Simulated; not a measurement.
Simulated powder pattern, Cu Kα1, λ = 1.54056 Å (kinematic, ideal powder, no thermal factors, no anomalous dispersion; the 30 strongest lines at most, above 1 %, up to 2θ = 90°):

```csv
2θ (°),d (Å),I/Imax (%)
15.39,5.751,22
15.77,5.615,46
21.20,4.188,30
22.11,4.018,100
23.49,3.784,33
26.97,3.303,21
28.16,3.166,15
28.87,3.090,15
30.19,2.958,17
31.07,2.876,60
31.61,2.828,14
31.85,2.808,65
32.81,2.728,11
34.20,2.620,42
35.03,2.560,16
35.11,2.554,14
35.55,2.523,18
37.19,2.415,9.9
37.70,2.384,19
37.92,2.371,22
39.32,2.290,24
40.47,2.227,50
45.09,2.009,42
46.88,1.937,30
50.25,1.814,14
61.72,1.502,11
65.61,1.422,14
67.00,1.396,11
72.91,1.296,11
75.69,1.256,12
```

The pattern belongs to a structure relaxed with plane-wave PAW LDA.

Problem. Pick the material that matches.
A) CsPbBr3, Pnma (Pb on 4a, Cs on 4c, Br on 8d, Br on 4c)
B) SiNi, Pnma (Si on 4c, Ni on 4c)
C) TePb, zinc blende
D) PbO, P4/nmm (Pb on 2c, O on 2a)

Solution. A, CsPbBr3, Pnma (Pb on 4a, Cs on 4c, Br on 8d, Br on 4c)

Problem. Give the lattice parameters.

Solution. a = 8.376 Å, b = 11.502 Å, c = 7.568 Å.

Symmetry was held in the LDA relaxation. Scalar-relativistic: spin–orbit coupling is off unless named, which matters more the heavier the elements.

Potentials: the later of the program's two PAW sets.
